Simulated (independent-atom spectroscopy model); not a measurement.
## Angle-resolved photoemission from 1.6 nm BN on SrTiO₃

Simulated: angle-resolved photoelectron peak ratio of a uniform film on a substrate, with effective attenuation lengths from TPP-2M inelastic mean free paths (nominal band gaps) corrected for elastic scattering by the single-scattering albedo, Dirac-Hartree-Slater cross sections, magic-angle geometry in the dipole approximation. Angles are from the surface normal. Film BN (2.03 g/cm³) on SrTiO₃ (5.12 g/cm³), photon energy 5414.7 eV, peaks N 1s (film) and Ti 1s (substrate).

Attenuation lengths: 10.5 nm for the film peak in the film, 1.38 nm for the substrate peak in the film and 0.856 nm in the substrate.

The ratio is R = R∞·[1 − exp(−d/(L_f cos θ))]/exp(−d/(L_s cos θ)), with L_f and L_s the first two lengths and R∞ = 0.4792 the ratio of the bulk signals, which holds the third.

```csv
emission angle (°),film/substrate ratio
0,0.216
10,0.223
20,0.246
30,0.294
40,0.392
45,0.478
50,0.613
55,0.842
```
